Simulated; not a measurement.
Ge (diamond)

```xyz
2
Lattice="0.0000 2.8500 2.8500 2.8500 0.0000 2.8500 2.8500 2.8500 0.0000" Properties=species:S:1:pos:R:3 pbc="T T T"
Ge     2.8500     2.8500     2.8500
Ge     4.2750     4.2750     4.2750
```

The volume is varied about the relaxed value V₀ at fixed cell shape. Symmetry pins the atoms to their sites.

Computed with PBE-D3(BJ) (plane waves to 420 eV, PAW, scalar-relativistic). k mesh 10×10×10 (Γ-centred), Fermi-Dirac smearing 0.05 eV. Energies are smeared free energies. Stress and pressure are positive under compression. Ge was relaxed with its symmetry unable to fall. The relaxation of Ge began in C2/m and ended in this group. ΔE is measured from the relaxed starting cell. The last digit holds for this mesh only.

```json
[
 {"V (Å³/atom)": "21.761", "ΔE (meV/atom)": "18.5"},
 {"V (Å³/atom)": "22.108", "ΔE (meV/atom)": "10.0"},
 {"V (Å³/atom)": "22.455", "ΔE (meV/atom)": "4.3"},
 {"V (Å³/atom)": "22.803", "ΔE (meV/atom)": "1.1"},
 {"V (Å³/atom)": "23.150", "ΔE (meV/atom)": "0.0"},
 {"V (Å³/atom)": "23.497", "ΔE (meV/atom)": "1.0"},
 {"V (Å³/atom)": "23.844", "ΔE (meV/atom)": "3.9"},
 {"V (Å³/atom)": "24.192", "ΔE (meV/atom)": "withheld"},
 {"V (Å³/atom)": "24.539", "ΔE (meV/atom)": "14.5"}
]
```

Question: Fit a third-order Birch-Murnaghan form (E₀, V₀, B₀, B₀′ free) to the given rows and predict ΔE at V = 24.192.

Answer: Least squares on the 8 given rows: ΔE = E₀ + (9V₀B₀/16)·y²·[2 + (B₀′ − 4)y], y = (V₀/V)^(2/3) − 1, with V₀ = 23.145 Å³/atom, B₀ = 62.65 GPa (160.2 GPa = 1 eV/Å³; the term in eV is multiplied by 1000), B₀′ = 5.42, E₀ = 0.02 meV/atom; root-mean-square residual 0.03 meV/atom. At 24.192 the fit gives 8.4 meV/atom; the calculation gives 8.4 meV/atom, the same to the digits shown. For the pressure the fit gives -2.5 GPa against the computed -2.5 GPa.

(A scan under strain: stresses follow from slopes of the energy per volume, elastic moduli from its curvatures.)
